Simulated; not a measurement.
Q: Name crystals whose computed values (plane-wave PAW r²SCAN+D4) fall in these windows: HSE06 gap (eV) 0.90 to 1.3; gap (eV) 0.66 to 0.95.

A: 

| crystal | HSE06 gap (eV) | gap (eV) |
|---|---|---|
| BiBr, C2/m (Pearson symbol mS32) | 1.07 | 0.82 |
| BP, P6_3/mmc (B on 2c, P on 2d) | 1.17 | 0.87 |
| Te2Mo, P6_3/mmc (Te on 4f, Mo on 2d) | 1.22 | 0.91 |
| GeTePb2Se2, P3m1 (Pearson symbol hP6) | 0.99 | 0.85 |
| Y2CI2, P-3m1 (Y on 2d, C on 1a, I on 2d) | 1.17 | 0.81 |
Others may fit too.

Typed or built starts, not in the databases checked: BP, P6_3/mmc (B on 2c, P on 2d). Not the usual ambient phase: BP, P6_3/mmc (B on 2c, P on 2d). Standing as an ambient phase not checked: BiBr, C2/m (Pearson symbol mS32); GeTePb2Se2, P3m1 (Pearson symbol hP6); Y2CI2, P-3m1 (Y on 2d, C on 1a, I on 2d). All cells were relaxed under the symmetry of their starts (and spin orders); stability against distortions was not tested throughout. Rows with no word on spin ran without spin polarisation. Scalar-relativistic: spin–orbit coupling is off unless named, which matters more the heavier the elements.

Potentials: the later of the program's two PAW sets.
